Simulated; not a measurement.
MnO:
```yaml
crystal:
  lattice:
    - [1.57730, 0.91066, 5.03424]
    - [-1.57730, 0.91066, 5.03424]
    - [0.00000, -1.82131, 5.03424]
  atoms:
    - { symbol: Mn, position: [0.00000, 0.00000, 0.00000] }
    - { symbol: O, position: [0.75000, 0.75000, 0.75000] }
    - { symbol: Mn, position: [0.50000, 0.50000, 0.50000] }
    - { symbol: O, position: [0.25000, 0.25000, 0.25000] }
```
The run is spin-polarised; directions of the spins, atom by atom: ↑ 0 ↓ 0.

Relaxed with HSE06.

**Question.** Give the Bader charges and basin volumes of the independent atoms, HSE06 (plane waves, PAW).

**Answer.** 

| atom | Bader charge (e) | Bader volume (Å³) |
|---|---|---|
| Mn1 | +1.48 | 9.4 |
| O2 | -1.48 | 12.3 |

Space group R-3m (nearly rock salt). The cell lies within 0.15 Å of space group Fm-3m (rock salt), so the lower symmetry may be a remainder of the relaxation or due to the spin order. The cell was relaxed with HSE06 under the symmetry of its start, as lowered by the spin order. Spin order of the final state: antiferromagnetic, chosen from 3 collinear starts compared on coarse meshes with r²SCAN (ties went to the first, and starts can fall back to one state), not a proven ground state. Textbook magnetic order: antiferromagnetic. Other orbital occupations within this spin state were not tried.

Potentials: the later of the program's two PAW sets.
